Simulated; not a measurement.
Computed with an electronic-structure code (plane waves, PAW, 600 eV cutoff): PBE, scalar-relativistic, no spin polarisation, Γ-centred 10×10×10 mesh, 0.05 eV Gaussian smearing. The datasets are the program's generated set soft_2.

A compound XF has these computed properties.

```yaml
Space_group: Pm-3m (No. 221)
Conventional_cell: a = 3.815 Å, b = 3.815 Å, c = 3.815 Å, α = 90.00°, β = 90.00°, γ = 90.00°
Volume: 27.77 Å³/atom
Band_gap: 4.89 eV
Smallest_direct_gap: 4.89 eV
Bader_charges: X 0.88; F -0.88 e
Formation_energy_from_the_elements_0_K_uncorrected: -2.42 eV/atom
Bulk_modulus_Birch–Murnaghan: 23 GPa
Pressure_derivative_B0′: 5.3
Elastically_stable: no (eigenvalue of -1.3 GPa)
```

Sites: X on 1a, F on 1b.

Problem. Which element is X?
A. Ra
B. At
C. Fr
D. Ac

Solution. C. X is Fr, so the compound is FrF.

This is a trial structure made by placing the elements on a prototype's sites, so it needn't be the stable form.

Kohn–Sham gaps of semilocal functionals lie under measured ones, often by a third or more. For elements this heavy, spin–orbit coupling would shift levels and gaps; it isn't included here.

Wall times with 2 atoms in the input, where recorded: PBE single point (8 runs), 12 to 45 s each; PBE elastic-constant run, 68 s. They ran on 2 threads (processor not recorded). The times give a sense of scale, and aren't a controlled comparison. The program was a development build.
